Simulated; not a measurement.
Mg₂Sn (antifluorite type, space group Fm-3m)

```yaml
crystal:
  lattice:
    - [0.00000, 3.38086, 3.38086]
    - [3.38086, 0.00000, 3.38086]
    - [3.38086, 3.38086, 0.00000]
  atoms:
    - { symbol: Sn, position: [0.00000, 0.00000, 0.00000] }
    - { symbol: Mg, position: [0.25000, 0.25000, 0.25000] }
    - { symbol: Mg, position: [0.75000, 0.75000, 0.75000] }
```

Grid over V/V₀ and (c/a)/(c/a)₀, subscript 0 meaning the relaxed cell; the conventional c axis lies along z; no internal relaxation.

Method: r2SCAN (plane waves to 500 eV, PAW, scalar-relativistic). k mesh 12×12×12 (Γ-centred), Fermi-Dirac smearing 0.05 eV. Stress and pressure are positive under compression. As the smearing reaches across the gap at some points, the response to shear is sensitive to the k mesh, so small differences along c/a are uncertain. Mg2Sn was relaxed with its symmetry unable to fall.

At one point of the scan the stress tensor (GPa) is:

```
    1.1      0.0      0.0
    0.0      1.1      0.0
    0.0      0.0     -3.8
```

Which point is it?
(A) V/V₀ = 1.013, (c/a)/(c/a)₀ = 1.080
(B) V/V₀ = 1.040, (c/a)/(c/a)₀ = 1.040
(C) V/V₀ = 0.960, (c/a)/(c/a)₀ = 1.080
(D) V/V₀ = 1.040, (c/a)/(c/a)₀ = 1.000

A, V/V₀ = 1.013, (c/a)/(c/a)₀ = 1.080

(A scan under strain: stresses follow from slopes of the energy per volume, elastic moduli from its curvatures.)
